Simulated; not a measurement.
Relaxed TiS2 (CdI2 type):

```xyz
6
Lattice="6.7212 0.0000 0.0000 -1.6803 2.9104 0.0000 0.0000 0.0000 5.5224" Properties=species:S:1:pos:R:3 pbc="T T T"
Ti     0.0000     0.0000     0.0000
Ti     3.3606     0.0000     0.0000
S      0.0000     1.9402     1.4279
S      3.3606     1.9402     1.4279
S      1.6803     0.9701     4.0945
S      5.0409     0.9701     4.0945
```

In each cell atom 4 (S, nearest neighbour Ti at 2.409 Å; its periodic images, 3.4 Å or more away, move with it) moves by s·(-0.697, 0.403, -0.593) (towards the nearest neighbour), the rest being held.

Computed with PBE-D3(BJ) (plane waves to 420 eV, PAW, scalar-relativistic). k mesh 13×13×7 (Γ-centred), Fermi-Dirac smearing 0.05 eV. E stands for the smeared free energy. With partly filled bands, energies and forces of such displacements shift with the k mesh and the smearing. At this level the bands of TiS2 touch or barely overlap. TiS2 is run without spin polarisation. TiS2 was relaxed with its symmetry unable to fall. ΔE is measured from the undisplaced structure.

Successive frames, forces in eV/Å:

```
frame         ΔE (eV/cell)                 F on Ti1               F on Ti2                 F on S3                  F on S4                  F on S5                  F on S6
------------  ------------  -----------------------  ---------------------  ----------------------  -----------------------  -----------------------  -----------------------
s = -0.096 Å         0.029  (-0.024, -0.111, 0.112)  (0.060, 0.102, 0.258)  (0.120, 0.029, -0.018)  (-0.327, 0.083, -0.525)   (0.167, -0.069, 0.107)   (0.003, -0.034, 0.066)
s = -0.048 Å         0.008  (-0.014, -0.056, 0.056)  (0.045, 0.043, 0.140)  (0.061, 0.015, -0.008)  (-0.180, 0.052, -0.273)   (0.087, -0.035, 0.054)   (0.002, -0.019, 0.031)
s = 0.000 Å          0.000    (0.000, 0.000, 0.000)  (0.000, 0.000, 0.000)   (0.001, 0.000, 0.003)    (0.001, 0.000, 0.003)  (-0.001, 0.000, -0.003)  (-0.001, 0.000, -0.003)
```

Task: What are the energy and the forces in the next frame, s = 0.048 Å?

Result: ΔE (eV/cell) = 0.009.

```csv
atom,Fx,Fy,Fz
Ti1,0.019,0.057,-0.055
Ti2,-0.084,-0.018,-0.169
S3,-0.060,-0.015,0.013
S4,0.223,-0.078,0.309
S5,-0.094,0.034,-0.061
S6,-0.004,0.021,-0.036
```

(A displaced cell: forces are minus the slopes of the energy, force constants its curvatures, and phonons follow from these.)
